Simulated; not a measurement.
This cell of SiSe2 (SiS2 type, space group Ibam) is off equilibrium:

```
SiSe2
1.0
   -3.15068     4.65079     2.92779
    3.15068    -4.65079     2.92779
    3.15068     4.65079    -2.92779
Se Si
4 2
Direct
  0.87171   0.79484   0.66655
  0.35948   0.65942   0.06914
  0.62829   0.29484   0.92314
  0.12829   0.20516   0.33345
  0.75000   0.75000   0.00000
  0.25000   0.25000   0.00000
```

Level of theory: PBEsol (plane waves to 420 eV, PAW, scalar-relativistic). k mesh 6×6×6 (Γ-centred), Fermi-Dirac smearing 0.05 eV. Energies are smeared free energies. Stress and pressure are positive under compression. SiSe2 was relaxed with its symmetry unable to fall.

What forces act on the atoms (eV/Å, Cartesian)?


```json
[
 {"atom": "Se1", "Fx": "0.015", "Fy": "-0.001", "Fz": "-0.222"},
 {"atom": "Se2", "Fx": "2.876", "Fy": "-2.659", "Fz": "2.359"},
 {"atom": "Se3", "Fx": "-0.228", "Fy": "0.213", "Fz": "-0.024"},
 {"atom": "Se4", "Fx": "-0.002", "Fy": "-0.030", "Fz": "-0.238"},
 {"atom": "Si5", "Fx": "-0.470", "Fy": "0.439", "Fz": "0.231"},
 {"atom": "Si6", "Fx": "-2.191", "Fy": "2.038", "Fz": "-2.107"}
]
```

Give the stress tensor in GPa and the pressure.


```
   3.39    -3.18     2.53
  -3.18     2.87    -2.38
   2.53    -2.38     3.14
```
The pressure, a third of the trace, is 3.13 GPa.

In it atom 2 sits (-0.130, 0.120, -0.147) Å away from its relaxed site. What is its energy relative to the relaxed cell?

448 meV/cell.

(For displaced atoms, the force is minus the slope of the energy, and its curvature is a force constant, which sets phonon frequencies.)
